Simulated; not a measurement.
# TiH5: balancing the decomposition

Level of theory: DFT PBE, scalar-relativistic, plane waves, PAW. All cells share a 420 eV cutoff and Γ-centred k meshes spaced at most about 0.3 Å⁻¹ (about 0.25 or finer for metals, 2π included). No spin polarisation.

Energies over the elements count from the elements' standard structures at the same level (H₂ as a molecule), with no fitted energy shifts.

These are static total energies at zero pressure. With hydrogen, zero-point motion can shift formation energies by some tens of meV/atom.

A trial structure of TiH5 (reached from: MgPt5 type (P-62m); relaxed: space group P-62m (No. 189), a = 3.467 Å, c = 3.058 Å) has a formation energy of 0.132 eV/atom. At its composition the lowest mixture among the elements and 4 reference phases computed alike (others may be missing) consists of these:

```csv
phase,source,ΔE_f (eV/atom)
H2 (gas),element,0.000
TiH2 (I4/mmm),Materials Project,-0.494
```

Question: Write the balanced decomposition and find its energy per atom, per formula unit and per mole of formula units.

Answer: Balancing Ti and H gives 2 TiH5 → 3 H2 + 2 TiH2. The left side holds 12 atoms, and the products take 6/12 (H2) and 6/12 (TiH2) of them. The mixture therefore lies at 6/12 × (0.000) + 6/12 × (-0.494) = -0.247 eV/atom. The reaction energy is -0.247 − (0.132) = -0.379 eV/atom. Times 6 atoms that is -2.274 eV per TiH5, and times 96.485 it is -219 kJ per mole of TiH5. Decomposition is downhill, so the trial structure is unstable against this mixture. Entropy of the gas would favour the products further at finite temperature.
